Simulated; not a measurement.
Input:

Input:
```yaml
crystal:
  lattice:
    - [5.7561046525, 0.0, 0.0]
    - [-2.8780523262, 4.9849328559, 0.0]
    - [0.0, 0.0, 4.6549882926]
  atoms:
    - { symbol: Ti, position: [0.8302398652, 0.6604797305, 0.25] }
    - { symbol: Ti, position: [0.1697601348, 0.8302398652, 0.75] }
    - { symbol: Ti, position: [0.3395202695, 0.1697601348, 0.25] }
    - { symbol: Ti, position: [0.1697601348, 0.3395202695, 0.75] }
    - { symbol: Ti, position: [0.8302398652, 0.1697601348, 0.25] }
    - { symbol: Ti, position: [0.6604797305, 0.8302398652, 0.75] }
    - { symbol: Al, position: [0.3333333333, 0.6666666667, 0.25] }
    - { symbol: Al, position: [0.6666666667, 0.3333333333, 0.75] }
kpoints:
  mp_grid: { grid: [8, 8, 9] }
basis: { xc_grid: 2 }
hamiltonian:
  xc: pbe
  pseudopotentials: { kind: paw }
scf:
  occupations: { method: gaussian, width: 0.1 }
relax:
  f_tol: 0.01
  max_steps: 60
  cell: { stress_tol: 0.015 }
output: { eigenvalues: true }
```

Output (shortened):

```
Pseudopotential: Ti, paw, valence charge 12
Pseudopotential: Al, paw, valence charge 3
Functional definition: PBE
Crystal: 8 atoms, lattice volume = 133.569 Å³
Basis set: ecut = 420 eV, 2667 PW (Γ), exchange–correlation on 80×80×64 points (8 copies of the dense FFT grid, shifted against one another)
Bands: 47, of which v1, the nominal top of the filled ones, is band 39 counted from 1 (38 counted from 0)
Symmetry: 24 space group operations
Space group: P63/mmc (ITA 194), of the structure as read, at distance tolerance 5.1e-5 Å
k-points: 50 of 576
SCF iter   1: F=—  HF=-16075.262405 eV  |F-HF|=—  |Δ(HF+E_count)|=         —  Δρ=4.36e-3  dr2=1.31e-2  ethr=1.77e-3  ⟨swp⟩=6.7  Hψ=9494  notcnv=0
preconditioner: auto → Kerker (q_TF=auto, 2.494 Å⁻¹)
SCF iter   2: F=—  HF=-16075.262299 eV  |F-HF|=—  |Δ(HF+E_count)|=   1.06e-4  Δρ=2.72e-3  dr2=6.41e-3  ethr=1.67e-5  ⟨swp⟩=1.9  Hψ=3067  notcnv=0
SCF iter   3: F=—  HF=-16075.262270 eV  |F-HF|=—  |Δ(HF+E_count)|=   2.96e-5  Δρ=6.61e-4  dr2=6.19e-4  ethr=8.21e-6  ⟨swp⟩=2.1  Hψ=3101  notcnv=0
SCF iter   4: F=—  HF=-16075.262138 eV  |F-HF|=—  |Δ(HF+E_count)|=   1.31e-4  Δρ=1.73e-4  dr2=4.78e-5  ethr=7.94e-7  ⟨swp⟩=3.0  Hψ=4234  notcnv=0
SCF iter   5: F=—  HF=-16075.262203 eV  |F-HF|=—  |Δ(HF+E_count)|=   6.41e-5  Δρ=5.08e-5  dr2=4.45e-6  ethr=6.13e-8  ⟨swp⟩=2.0  Hψ=2850  notcnv=0
SCF iter   6: F=—  HF=-16075.262202 eV  |F-HF|=—  |Δ(HF+E_count)|=   1.01e-6  Δρ=1.19e-5  dr2=1.96e-7  ethr=5.70e-9  ⟨swp⟩=2.0  Hψ=3012  notcnv=0
SCF iter   7: F=-16075.262201 eV  HF=-16075.262201 eV  |F-HF|=4.37e-9  |Δ(HF+E_count)|=   5.67e-8  Δρ=2.61e-6  dr2=8.00e-9  ethr=1.28e-10  ⟨swp⟩=9.9  Hψ=8536  notcnv=0
SCF 1 converged in 7 iterations: F = -16075.262201 eV  dr2 = 8.00e-9
relax step   1: F+E_penalty+E_count = -16075.26220145 eV  Δ(F+E_penalty+E_count) = +0.000e0 eV  max|allowed force component| = 4.033e-3 eV/Å  Δτ_max = 0.0000 Å  P = -0.031 GPa  Ω = 133.569 Å³  (7 SCF iters, dr2 threshold 1.00e-7 eV, accepted)
Crystal: 8 atoms, lattice volume = 133.486 Å³
iter 1 solved again at ethr=4.38e-8 eV; its pass at ethr=3.10e-3 eV (dr2=3.42e-5 eV) is discarded
SCF iter   1: F=—  HF=-16075.262155 eV  |F-HF|=—  |Δ(HF+E_count)|=         —  Δρ=9.94e-5  dr2=3.55e-5  ethr=4.38e-8  ⟨swp⟩=2.3  Hψ=10827  notcnv=0
preconditioner: auto → Kerker (q_TF=auto, 2.495 Å⁻¹)
SCF iter   2: F=—  HF=-16075.262233 eV  |F-HF|=—  |Δ(HF+E_count)|=   7.73e-5  Δρ=6.01e-5  dr2=1.60e-5  ethr=4.38e-8  ⟨swp⟩=1.1  Hψ=2356  notcnv=0
SCF iter   3: F=—  HF=-16075.262217 eV  |F-HF|=—  |Δ(HF+E_count)|=   1.57e-5  Δρ=9.62e-6  dr2=1.11e-7  ethr=2.05e-8  ⟨swp⟩=2.0  Hψ=3087  notcnv=0
SCF iter   4: F=—  HF=-16075.262218 eV  |F-HF|=—  |Δ(HF+E_count)|=   1.13e-6  Δρ=3.59e-6  dr2=1.95e-8  ethr=1.43e-10  ⟨swp⟩=2.0  Hψ=3855  notcnv=0
iter 5 did not close the SCF: its close was put off for the readings that it lacked (scf_convergence_deferred on its scf_iter line)
SCF iter   5: F=-16075.262218 eV  HF=-16075.262218 eV  |F-HF|=5.13e-10  |Δ(HF+E_count)|=   3.76e-9  Δρ=8.21e-7  dr2=1.06e-9  ethr=2.51e-11  ⟨swp⟩=2.0  Hψ=3085  notcnv=0
SCF iter   6: F=-16075.262218 eV  HF=-16075.262218 eV  |F-HF|=1.46e-11  |Δ(HF+E_count)|=  2.71e-10  Δρ=1.91e-7  dr2=3.49e-11  ethr=1.36e-12  ⟨swp⟩=2.0  Hψ=6178  notcnv=0
SCF 2 converged in 6 iterations: F = -16075.262218 eV  dr2 = 3.49e-11
relax step   2: F+E_penalty+E_count = -16075.26221814 eV  Δ(F+E_penalty+E_count) = -1.669e-5 eV  max|allowed force component| = 3.333e-3 eV/Å  Δτ_max = 0.0006 Å  P = +0.043 GPa  Ω = 133.486 Å³  energy of the carried Pulay correction = +1.486e-5 eV  (6 SCF …
Crystal: 8 atoms, lattice volume = 133.533 Å³
iter 1 solved again at ethr=9.89e-9 eV; its pass at ethr=3.10e-3 eV (dr2=7.71e-6 eV) is discarded
SCF iter   1: F=—  HF=-16075.262148 eV  |F-HF|=—  |Δ(HF+E_count)|=         —  Δρ=4.56e-5  dr2=7.88e-6  ethr=9.89e-9  ⟨swp⟩=2.7  Hψ=10738  notcnv=0
preconditioner: auto → Kerker (q_TF=auto, 2.494 Å⁻¹)
SCF iter   2: F=—  HF=-16075.262221 eV  |F-HF|=—  |Δ(HF+E_count)|=   7.23e-5  Δρ=2.73e-5  dr2=3.43e-6  ethr=9.89e-9  ⟨swp⟩=1.2  Hψ=2366  notcnv=0
SCF iter   3: F=—  HF=-16075.262220 eV  |F-HF|=—  |Δ(HF+E_count)|=   8.80e-7  Δρ=4.36e-6  dr2=3.16e-8  ethr=4.39e-9  ⟨swp⟩=2.0  Hψ=3088  notcnv=0
iter 4 did not close the SCF: its close was put off for the readings that it lacked (scf_convergence_deferred on its scf_iter line)
SCF iter   4: F=-16075.262220 eV  HF=-16075.262220 eV  |F-HF|=1.91e-9  |Δ(HF+E_count)|=   8.81e-9  Δρ=1.62e-6  dr2=3.77e-9  ethr=4.05e-11  ⟨swp⟩=2.5  Hψ=3734  notcnv=0
iter 5 did not close the SCF: its close was put off for the readings that it lacked (scf_convergence_deferred on its scf_iter line)
SCF iter   5: F=-16075.262220 eV  HF=-16075.262220 eV  |F-HF|=1.60e-10  |Δ(HF+E_count)|=  6.58e-10  Δρ=3.77e-7  dr2=2.52e-10  ethr=4.83e-12  ⟨swp⟩=2.1  Hψ=3256  notcnv=0
SCF iter   6: F=-16075.262220 eV  HF=-16075.262220 eV  |F-HF|=3.64e-12  |Δ(HF+E_count)|=  6.91e-11  Δρ=8.89e-8  dr2=1.08e-11  ethr=1.00e-12  ⟨swp⟩=1.4  Hψ=6250  notcnv=0
SCF 3 converged in 6 iterations: F = -16075.262220 eV  dr2 = 1.08e-11
relax step   3: F+E_penalty+E_count = -16075.26221969 eV  Δ(F+E_penalty+E_count) = -1.547e-6 eV  max|allowed force component| = 1.239e-4 eV/Å  Δτ_max = 0.0003 Å  P = +0.001 GPa  Ω = 133.533 Å³  energy of the carried Pulay correction = +6.381e-6 eV  (6 SCF …
Crystal: 8 atoms, lattice volume = 133.533 Å³
iter 1 solved again at ethr=1.06e-6 eV; its pass at ethr=3.10e-3 eV (dr2=8.29e-4 eV) is discarded
SCF iter   1: F=—  HF=-16075.262140 eV  |F-HF|=—  |Δ(HF+E_count)|=         —  Δρ=1.96e-6  dr2=3.68e-9  ethr=1.06e-6  ⟨swp⟩=3.3  Hψ=14791  notcnv=0
preconditioner: auto → Kerker (q_TF=auto, 2.494 Å⁻¹)
SCF iter   2: F=—  HF=-16075.262215 eV  |F-HF|=—  |Δ(HF+E_count)|=   7.47e-5  Δρ=7.91e-7  dr2=4.68e-10  ethr=4.71e-12  ⟨swp⟩=3.9  Hψ=5482  notcnv=0
SCF iter   3: F=—  HF=-16075.262215 eV  |F-HF|=—  |Δ(HF+E_count)|=  4.91e-11  Δρ=5.51e-7  dr2=2.43e-10  ethr=1.00e-12  ⟨swp⟩=1.0  Hψ=2350  notcnv=0
SCF iter   4: F=—  HF=-16075.262215 eV  |F-HF|=—  |Δ(HF+E_count)|=  3.27e-11  Δρ=2.65e-7  dr2=6.71e-11  ethr=1.00e-12  ⟨swp⟩=1.0  Hψ=2350  notcnv=0
SCF iter   5: F=—  HF=-16075.262215 eV  |F-HF|=—  |Δ(HF+E_count)|=  1.09e-11  Δρ=1.60e-7  dr2=2.53e-11  ethr=1.00e-12  ⟨swp⟩=1.0  Hψ=2350  notcnv=0
SCF iter   6: F=—  HF=-16075.262215 eV  |F-HF|=—  |Δ(HF+E_count)|=    0.00e0  Δρ=9.64e-8  dr2=9.07e-12  ethr=1.00e-12  ⟨swp⟩=1.0  Hψ=2350  notcnv=0
iter 7 did not close the SCF: its close was put off for the readings that it lacked (scf_convergence_deferred on its scf_iter line)
SCF iter   7: F=-16075.262215 eV  HF=-16075.262215 eV  |F-HF|=5.46e-12  |Δ(HF+E_count)|=  3.64e-12  Δρ=5.61e-8  dr2=3.06e-12  ethr=1.00e-12  ⟨swp⟩=1.0  Hψ=2350  notcnv=0
iter 8 did not close the SCF: its close was put off for the readings that it lacked (scf_convergence_deferred on its scf_iter line)
SCF iter   8: F=-16075.262215 eV  HF=-16075.262215 eV  |F-HF|=1.82e-12  |Δ(HF+E_count)|=  7.28e-12  Δρ=2.59e-8  dr2=6.51e-13  ethr=1.00e-12  ⟨swp⟩=1.0  Hψ=2350  notcnv=0
iter 9 did not close the SCF: its close was put off for the readings that it lacked (scf_convergence_deferred on its scf_iter line)
SCF iter   9: F=-16075.262215 eV  HF=-16075.262215 eV  |F-HF|=3.64e-12  |Δ(HF+E_count)|=  1.82e-12  Δρ=9.18e-9  dr2=8.16e-14  ethr=1.00e-12  ⟨swp⟩=1.0  Hψ=2350  notcnv=0
iter 10 did not close the SCF: its close was put off for the readings that it lacked (scf_convergence_deferred on its scf_iter line)
SCF iter  10: F=-16075.262215 eV  HF=-16075.262215 eV  |F-HF|=0.00e0  |Δ(HF+E_count)|=  5.46e-12  Δρ=1.14e-10  dr2=1.38e-17  ethr=1.00e-12  ⟨swp⟩=1.0  Hψ=2350  notcnv=0
SCF iter  11: F=-16075.262215 eV  HF=-16075.262215 eV  |F-HF|=9.09e-12  |Δ(HF+E_count)|=  1.82e-12  Δρ=1.30e-10  dr2=5.46e-17  ethr=1.00e-12  ⟨swp⟩=2.3  Hψ=5462  notcnv=0
SCF 4 converged in 11 iterations: F = -16075.262215 eV  dr2 = 5.46e-17
relax step   4: F+E_penalty+E_count = -16075.26221467 eV  Δ(F+E_penalty+E_count) = +5.018e-6 eV  max|allowed force component| = 1.249e-4 eV/Å  Δτ_max = 0.0000 Å  P = +0.001 GPa  Ω = 133.533 Å³  stress off target by 1.41e-3 GPa  SCF on the basis re-selected at …
basis re-selected at this cell: Δ(F+E_penalty+E_count) = +5.018e-6 eV, ΔP =  0.000 GPa vs the last step
the relaxation is at rest under the 24 symmetry operations that the run kept from its start: a minimum is not shown …
SCF converged after 11 iterations
Stability not checked: this state was not tested for a lower state beside it, because too few of the mixer's solves of this state at the end of the SCF gave a …
Free energy (F): -16075.262215 eV
Harris-Foulkes:  -16075.262215 eV  (|F-HF|=9.09e-12)
Internal energy: -16075.240739 eV  (E = F + TS)
E sigma→0 (E₀):  -16075.251477 eV
Entropy (-TS):   -0.021476 eV (-2.684 meV/atom)
Fermi energy:    12.126945 eV
--- Per-component energies (eV) ---
  E_band       = -973.010866
  E_kinetic    = 1682.972751
  E_local      = -5615.669742  (includes V_loc(G=0)·N_el)
  E_nonlocal   = 70.756369
  E_hartree    = 2357.358939
  E_xc         = -665.733952
  E_vxc        = -791.476376  (∫ρ·V_xc dr)
  E_paw        = -7221.609599  (= ΣΔE_a)
  E_vpaw       = -1034.312421  (= ΣTr[D̂ρ^β])
  E_aug_tail   = 0.000674  (compensation charges beyond the density's cutoff)
  E_ewald      = -6683.316178
  E_smearing   = -0.021476  (= −TS)
  E_closure    =  0.000000  (closes the sum)
  Σ components = -16075.262215   (vs F -16075.262215, Δ=0.00e0)
  [band-id]    e_kinetic+e_local+e_nonlocal+2·e_hartree+e_vxc+e_vpaw+e_augmentation_tail = -973.010867   (vs E_band -973.010866, Δ=-4.13e-7)
--- Forces (eV/Å), atoms counted from 1 ---
  atom   1  Ti     0.00000000     0.00012487     0.00000000
  atom   2  Ti    -0.00010814     0.00006244     0.00000000
  atom   3  Ti    -0.00010814    -0.00006244     0.00000000
  atom   4  Ti     0.00000000    -0.00012487     0.00000000
  atom   5  Ti     0.00010814    -0.00006244     0.00000000
  atom   6  Ti     0.00010814     0.00006244     0.00000000
  atom   7  Al     0.00000000     0.00000000     0.00000000
  atom   8  Al     0.00000000     0.00000000     0.00000000
  max |Σ_I F_I| component: 6.94e-18 eV/Å
--- Stress (GPa, compression-positive) ---
        0.001415       0.000000       0.000000
        0.000000       0.001415       0.000000
        0.000000       0.000000       0.000438
  P = ⅓ Tr σ = 0.0011 GPa (0.011 kbar)
--- Band table (eV; the first three rows and the last of 50) ---
  k-point 0: bands = ["-44.4480", "-44.3546", "-44.3535", "-44.3535", "-44.3085", "-44.3085", "-20.9556", "-20.9465", "-20.8216", "-20.8067", "-20.8067", "-20.7617", "-20.7617", "-20.7549", "-20.7549", "-20.6137", "-20.5326", "-20.5326", "-20.4710", …
  k-point 1: bands = ["-44.4452", "-44.3574", "-44.3521", "-44.3521", "-44.3099", "-44.3099", "-20.9511", "-20.9453", "-20.8403", "-20.8403", "-20.8158", "-20.7693", "-20.7693", "-20.7191", "-20.7191", "-20.6086", "-20.5265", "-20.5265", "-20.4835", …
  k-point 2: bands = ["-44.4372", "-44.3656", "-44.3482", "-44.3482", "-44.3138", "-44.3138", "-20.9420", "-20.9411", "-20.8755", "-20.8755", "-20.8035", "-20.8035", "-20.7957", "-20.6579", "-20.6579", "-20.5940", "-20.5193", "-20.5155", "-20.5155", …
  k-point 49: bands = ["-44.3761", "-44.3760", "-44.3636", "-44.3503", "-44.3319", "-44.3294", "-20.8813", "-20.8692", "-20.8277", "-20.8129", "-20.7862", "-20.7609", "-20.6702", "-20.6612", "-20.6544", "-20.6447", "-20.5730", "-20.5652", "-20.5041", …
--- Relaxed structure (3 steps of the walk, 3 accepted, 1 SCFs on fresh bases) ---
  F+E_penalty+E_count = -16075.26221467 eV   max|allowed force component| = 1.249e-4 eV/Å   (the final SCF, on the basis selected at the relaxed cell)
  cell:  # Å, volume = 133.5332 Å³
    - [5.756154188241106, -2.886777217752921e-11, 0.0]
    - [-2.878077094095553, 4.984975755131425, 0.0]
    - [0.0, 0.0, 4.6536515838563615]
  atoms:
    - { symbol: Ti, position: [0.8302745593420762, 0.6605491186841519, 0.25] }
    - { symbol: Ti, position: [0.16972544065792405, 0.830274559342076, 0.7500000000000001] }
    - { symbol: Ti, position: [0.3394508813158481, 0.16972544065792408, 0.25] }
    - { symbol: Ti, position: [0.16972544065792405, 0.3394508813158481, 0.7500000000000001] }
    - { symbol: Ti, position: [0.8302745593420761, 0.1697254406579241, 0.25] }
    - { symbol: Ti, position: [0.6605491186841519, 0.8302745593420761, 0.7500000000000001] }
    - { symbol: Al, position: [0.33333333333333337, 0.6666666666666667, 0.25] }
    - { symbol: Al, position: [0.6666666666666667, 0.33333333333333337, 0.7500000000000001] }
```

Cost: about 60 core-seconds (a rough figure) on shared cores.

Space group P6_3/mmc. Symmetry was held in the PBE relaxation. The run is not spin-polarised.

Potentials: the later of the program's two PAW sets.

The program is a plane-wave DFT code.
